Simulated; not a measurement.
ZrSe2 (CdI2 type)

```
CELL_PARAMETERS angstrom
      3.78848     0.00000     0.00000
     -1.89424     3.28092     0.00000
      0.00000     0.00000     6.18158
ATOMIC_POSITIONS crystal
  Zr 0.00000 0.00000 0.00000
  Se 0.33333 0.66667 0.25374
  Se 0.66667 0.33333 0.74626
```

The relaxed cell is deformed in two ways at once: its volume V is scaled, and at that volume it is stretched along z (the c axis of the conventional cell) so that c/a changes. Fractional atomic positions are held.

All values below come from r2SCAN+rVV10 (plane waves to 500 eV, PAW, scalar-relativistic). k mesh 10×10×6 (Γ-centred), Fermi-Dirac smearing 0.05 eV. The energy includes the smearing's −TS. As the atoms are clamped, bonds stretch with the cell, which overstates energies and stresses. As the smearing reaches across the gap at some points, the response to shear is sensitive to the k mesh, so small differences along c/a are uncertain. ZrSe2 is run without spin polarisation. ZrSe2 was relaxed with its symmetry unable to fall. The last digit holds for this mesh only.

Changes of ΔE (meV/atom) from the point V/V₀ = 1.000, (c/a)/(c/a)₀ = 1.000 when one coordinate moves alone (two changes are said to add if the coupling is within 5 % of the smaller one, nearly so within 20 %):

```tsv
point	change
V/V₀ = 1.000, (c/a)/(c/a)₀ = 0.880	55.3
V/V₀ = 1.000, (c/a)/(c/a)₀ = 0.940	13.7
V/V₀ = 0.960, (c/a)/(c/a)₀ = 1.000	11.6
V/V₀ = 0.980, (c/a)/(c/a)₀ = 1.000	2.8
V/V₀ = 1.020, (c/a)/(c/a)₀ = 1.000	2.6
V/V₀ = 1.040, (c/a)/(c/a)₀ = 1.000	10.1
V/V₀ = 1.000, (c/a)/(c/a)₀ = 1.060	13.4
V/V₀ = 1.000, (c/a)/(c/a)₀ = 1.120	52.4
```

Task: Do the two effects add at V/V₀ = 1.040, (c/a)/(c/a)₀ = 1.120? Give the computed change.

Result: The sum of the single changes is 10.1 + (52.4) = 62.5; the calculation gives 60.6, so the coupling contributes -1.9 (under 20 % of the smaller single change, nearly additive).

Task: What is the change at V/V₀ = 1.040, (c/a)/(c/a)₀ = 0.940, where both move, and how far is it from the sum?

Result: The sum of the single changes is 10.1 + (13.7) = 23.8; the calculation gives 25.6, so the coupling contributes 1.8 (under 20 % of the smaller single change, nearly additive).

(Under strain, the slope of the energy per volume gives the stress and its curvature an elastic modulus.)
